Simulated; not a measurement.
## Settings compared: TlGaF2

Run with:

```bash
dft run input.yaml --threads 1 --pin off --max-ram 2560MiB --backend cpu --events-out ev --progress --plain --runs-dir out
```

Input:

```yaml
crystal:
  lattice:
    - [0.0, 0.0, 5.658783]
    - [3.550739, -3.550739, 2.829392]
    - [3.550739, 3.550739, -2.829392]
  atoms:
    - { symbol: Tl, position: [0.25, 0.0, 0.0] }
    - { symbol: Tl, position: [0.75, 0.0, 0.0] }
    - { symbol: Ga, position: [0.75, 0.5, 0.5] }
    - { symbol: Ga, position: [0.25, 0.5, 0.5] }
    - { symbol: F, position: [0.657, 0.5, 0.814] }
    - { symbol: F, position: [0.157, 0.186, 0.5] }
    - { symbol: F, position: [0.343, 0.5, 0.186] }
    - { symbol: F, position: [0.843, 0.814, 0.5] }
  symmetry: { tolerance: 0.0003 }
kpoints:
  mp_grid: { grid: [4, 4, 4], shift: [0, 0, 0] }
magnetization:
  spin_polarized: false
scf:
  occupations: { method: fermi_dirac, width: 0.0422 }
hamiltonian:
  pseudopotentials: { kind: paw }
  xc: pbe
total_charge: 2
basis:
  ecutwfc: 420
output:
  forces: true
  stress: true
  eigenvalues: true
```

Origin of the cell: a known structure type with other elements, at an estimated volume, so it need not be a known compound.

Output of this run (shortened):

```
Pseudopotentials: kind: paw
Pseudopotential: Tl, paw, valence charge 13, recommended cutoff 420 eV (normal), Tl.paw
Pseudopotential: Ga, paw, valence charge 13, recommended cutoff 420 eV (normal), Ga.paw
Pseudopotential: F, paw, valence charge 7, recommended cutoff 420 eV (normal), F.paw
Functional definition: PBE
  exchange = pbe_x(kappa = kappa, mu = beta*pi^2/3)
  correlation = pbe_c(beta = beta)
Crystal: 8 atoms, lattice volume = 142.689 Å³
Basis set: ecut = 420 eV, 2829 PW (Γ), exchange–correlation on 80×80×80 points (8 copies of the dense FFT grid, shifted against one another)
Bands: 47, of which v1, the nominal top of the filled ones, is band 39 counted from 1 (38 counted from 0)
Symmetry: 16 space group operations
Space group: I4/mcm (ITA 140), of the structure as read, at distance tolerance 1.6e-3 Å
[… 7 lines left out …]
Initial density: superposition of atomic densities (neutral atoms scaled as one to the charged cell's electrons: chi_scale 0, normalization atom), corrected by the library's trained network
Functional: x = pbe(κ = 0.804, μ = 0.219515), c = pbe(β = 0.066725)
SCF iter   1: F=—  HF=-33704.759630 eV  Δρ=9.29e-2  dr2=7.15e0  defer=3
SCF iter   2: F=—  HF=-33703.450239 eV  Δρ=5.37e-2  dr2=2.81e0  defer=28
SCF iter   3: F=—  HF=-33701.964205 eV  Δρ=2.00e-2  dr2=3.16e-1  defer=28
SCF iter   4: F=—  HF=-33701.874665 eV  Δρ=1.06e-2  dr2=1.49e-1  defer=28
SCF iter   5: F=—  HF=-33701.854814 eV  Δρ=5.26e-3  dr2=3.87e-2  defer=28
SCF iter   6: F=—  HF=-33701.850653 eV  Δρ=1.60e-3  dr2=5.21e-3  defer=28
SCF iter   7: F=—  HF=-33701.850273 eV  Δρ=8.39e-4  dr2=7.41e-4  defer=28
SCF iter   8: F=—  HF=-33701.850145 eV  Δρ=1.14e-4  dr2=1.89e-5  defer=28
SCF iter   9: F=—  HF=-33701.850165 eV  Δρ=2.61e-5  dr2=6.66e-7  defer=28
SCF iter  10: F=-33701.850164 eV  HF=-33701.850164 eV  Δρ=2.03e-6  dr2=6.06e-9
SCF 1 converged in 10 iterations: F = -33701.850164 eV  dr2 = 6.06e-9
SCF converged after 10 iterations
Free energy (F): -33701.850164 eV
Harris-Foulkes:  -33701.850164 eV  (|F-HF|=9.33e-9)
Internal energy: -33701.828545 eV  (E = F + TS)
E sigma→0 (E₀):  -33701.839355 eV
Entropy (-TS):   -0.021620 eV (-2.702 meV/atom)
Fermi energy:    6.746821 eV
--- Per-component energies (eV) ---
  E_band       = -307.416380
  E_kinetic    = 1693.660507
  E_local      = -8375.154167  (includes V_loc(G=0)·N_el)
  E_nonlocal   = 1779.455384
  E_hartree    = 3506.543947
  E_xc         = -898.686909
  E_vxc        = -782.356064  (∫ρ·V_xc dr)
  E_paw        = -25108.169135  (= ΣΔE_a)
  E_vpaw       = -1636.119913  (= ΣTr[D̂ρ^β])
  E_aug_tail   = 0.007799  (compensation charges beyond the density's cutoff)
  E_ewald      = -6299.485970
  E_smearing   = -0.021620  (= −TS)
  E_deformation_potential = 26.195472  (in the stress; not in F)
  Σ components = -33701.850164   (vs F -33701.850164, Δ=0.00e0)
--- Forces (eV/Å), atoms counted from 1 ---
  atom   1  Tl     0.000000     0.000000     0.000000
  atom   2  Tl    -0.000000    -0.000000    -0.000000
  atom   3  Ga     0.000000     0.000000    -0.000000
  atom   4  Ga    -0.000000    -0.000000    -0.000000
  atom   5  F     -0.675265    -0.675265     0.000000
  atom   6  F      0.675265    -0.675265     0.000000
  atom   7  F      0.675265     0.675265    -0.000000
  atom   8  F     -0.675265     0.675265    -0.000000
  max |Σ_I F_I| component: 2.22e-16 eV/Å
--- Stress (GPa, compression-positive) ---
        3.279070      -0.000000       0.000000
        0.000000       3.279070       0.000001
        0.000000       0.000001      11.510625
  P = ⅓ Tr σ = 6.0229 GPa (60.229 kbar)
```

The same input was run again with these changes:

1. `magnetization` { spin_polarized: false } → { spin_polarized: true } (starts: small); `scf.n_extra_bands` default → 16; typed moments: Tl1 0.2, Tl2 0.2, Ga3 0.2, Ga4 0.2, F5 0.2, F6 0.2, F7 0.2, F8 0.2
2. `basis.xc_grid` default → 3; `scf.occupations.width` 0.0422 → default; `scf.occupations.method` fermi_dirac → tetrahedron; `scf.n_extra_bands` default → 32
3. `scf.lower_state_search` default → "off"; `scf.mixing.algorithm` default → broyden; `scf.mixing.beta` default → 0.05; `scf.mixing.ndim` default → 4
4. `hamiltonian.hubbard` default → { sites: [{ species: Ga, l: p, u_eff: 20.0 }] }; `scf.max_iter` default → 60

```csv
run,end,SCF iterations,P (GPa),max force component (eV/Å),moment (μB),ΔE(σ→0) (meV/atom)
base,converged,10,–,0.675,–,0
1,converged,16,–,0.675,0.00,0.00
2,converged,10,–,0.674,–,-1.42
3,converged,34,–,0.675,–,0.00
4,converged,12,–,0.023,–,–
```

Energies are compared only where functional, datasets, charge and starting cell are the same.

Not properties of the system: run 4 (an enormous U).

Caveats of the base run: charged cell with a uniform background, whose pressure depends on convention; no spin, though holes on the anions or broken bonds may carry moments; no spin-orbit coupling, though heavy elements are present; the k mesh is coarse if the cell is a metal.

Run 1: a starting moment was lost.
Run 2: forces and stress under tetrahedra may miss the slope of the energy.

The base run took 11 s on 1 thread of Intel(R) Xeon(R) Platinum 8375C CPU @ 2.90GHz (Ice Lake) (shared host), peak memory 0.49 GiB, from the program's own first density.
